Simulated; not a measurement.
SiGe:
```cif
data_Ge2Si2
_chemical_formula_sum 'Si2 Ge2'
_space_group_name_H-M_alt 'P63mc'
_space_group_IT_number 186
_space_group_name_Hall 'P 6c -2c'
_cell_length_a 3.87016
_cell_length_b 3.87016
_cell_length_c 6.39399
_cell_angle_alpha 90.000
_cell_angle_beta 90.000
_cell_angle_gamma 120.000
loop_
_atom_site_label
_atom_site_type_symbol
_atom_site_symmetry_multiplicity
_atom_site_Wyckoff_symbol
_atom_site_fract_x
_atom_site_fract_y
_atom_site_fract_z
_atom_site_occupancy
Si1 Si 2 b 0.33333 0.66667 0.37452 1
Ge1 Ge 2 b 0.33333 0.66667 0.00048 1
```

Relaxed at zero pressure with DFT-LDA with PAW potentials.

Task: The volume is raised by 6 % and shape and atoms relax at that volume. What pressure results, and how do the axes share the change?

Result: -4.3 GPa; a 2.0 %, b 2.0 %, c 1.9 %; the energy rises by 18 meV/atom.

Task: The gap sampled on the k-mesh is 0.32 eV before. And after?

Result: 0.26 eV.

Task: Give the new structure.

Result: 
Space group P6₃mc (No. 186); a = b = 3.947 Å, c = 6.517 Å, α = β = 90.00°, γ = 120.00°

```
atom  site  symmetry       x       y       z
----  ----  --------  ------  ------  ------
Si      2b       3m.  0.3333  0.6667  0.3747
Ge      2b       3m.  0.3333  0.6667  0.0003
```

The phase is kept; no other phase was compared at this pressure.

Space group P6_3mc (wurtzite). The first step of the workflow began from a Materials Project structure, measured or hypothetical; the Crystallography Open Database copy checked does not list it. Whether it is the stable phase at ambient conditions was not checked. The cell was relaxed with LDA under the symmetry of its start; its stability against distortions is not shown here. Scalar-relativistic: spin–orbit coupling is off unless named, which matters more the heavier the elements.

Potentials: the earlier of the program's two PAW sets. The files were generated under PBE; for other functionals the program regenerates the frozen cores, and for LDA and PBEsol the local potential too.
